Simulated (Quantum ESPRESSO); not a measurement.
KSiH$_{3}$: field gradients at the nuclei

```xyz
20
Lattice="8.7710 0.0000 0.0000 0.0000 5.3013 0.0000 0.0000 0.0000 6.8769" Properties=species:S:1:pos:R:3 pbc="T T T"
K      6.0143     1.3253     2.4133
K      2.7567     3.9760     4.4636
K      7.1423     3.9760     5.8517
K      1.6288     1.3253     1.0251
Si     4.7876     1.3253     5.8378
Si     3.9835     3.9760     1.0391
Si     8.3690     3.9760     2.3993
Si     0.4021     1.3253     4.4775
H      3.6778     5.0944     2.0580
H      5.0933     0.2069     4.8189
H      0.7077     0.2069     5.4964
H      8.0633     5.0944     1.3805
H      8.0633     2.8575     1.3805
H      0.7077     2.4438     5.4964
H      5.0933     2.4438     4.8189
H      3.6778     2.8575     2.0580
H      7.6735     1.3253     4.7832
H      1.0975     3.9760     2.0937
H      5.4830     3.9760     1.3448
H      3.2880     1.3253     5.5321
```
The geometry is a computed Materials Project entry, not a measured one. It is KSiH3 in Pnma; whether this form has been observed was not checked. Stability against distortions was not tested. Forces on the atoms reach 0.28 eV/Å at this level.

Principal values are ordered |Vxx| ≤ |Vyy| ≤ |Vzz|, η = (Vxx − Vyy)/Vzz, and C_Q = eQVzz/h is given by its size. Cores are frozen. Against all-electron runs on small test molecules, this scheme's |Vzz| missed by +10 % on K, −6 % on Si, −3 to +1 % on H. The structure is static (0 K, no zero-point motion).

Quadrupole moments taken as inputs (sizes, barn, from the tables of PySCF and pymatgen): ³⁹K 0.0585, ²H 0.00286.

### Question
What do the calculations give at each independent site (field gradients by a PBE PAW density (pw.x of a modified build of Quantum ESPRESSO, JTH datasets) with the all-electron reconstruction of Petrilli and co-workers, 30 Ha, k-mesh 3×4×4 through Γ)?

### Answer
| site | site symmetry | Vzz (10²¹ V/m²) | η_Q | ∣C_Q∣ (MHz) |
|---|---|---|---|---|
| K (atoms 1, 2, 3, 4) | m | -0.39 | 0.29 | 0.55 (³⁹K) |
| Si (atoms 5, 6, 7, 8) | m | -5.92 | 0.12 | – |
| H1 (atoms 9, 10, 11, 12, 13, 14, …) | 1 | 1.15 | 0.08 | 0.079 (²H) |
| H2 (atoms 17, 18, 19, 20) | m | 1.21 | 0.10 | 0.084 (²H) |
